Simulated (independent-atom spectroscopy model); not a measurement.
**CeZnNi₄: ion backscattering**

Material: CeZnNi₄, density 8.708 g/cm³ (from a DFT-relaxed cell). Simulated ion backscattering from a thin film (Rutherford cross sections with L'Ecuyer screening, mean atomic weights, no energy loss or resonances); ideal resolution, and atoms about as light as the ion give no peak.

Conditions: 2 MeV ⁴He ions, scattering angle 120°.

```csv
energy (keV),assignment,relative intensity,kinematic factor,cross section (b/sr)
1629,Ni,93.5,0.8147,1.79
1664,Zn,26.8,0.8320,2.05
1836,Ce,100.0,0.9178,7.66
```
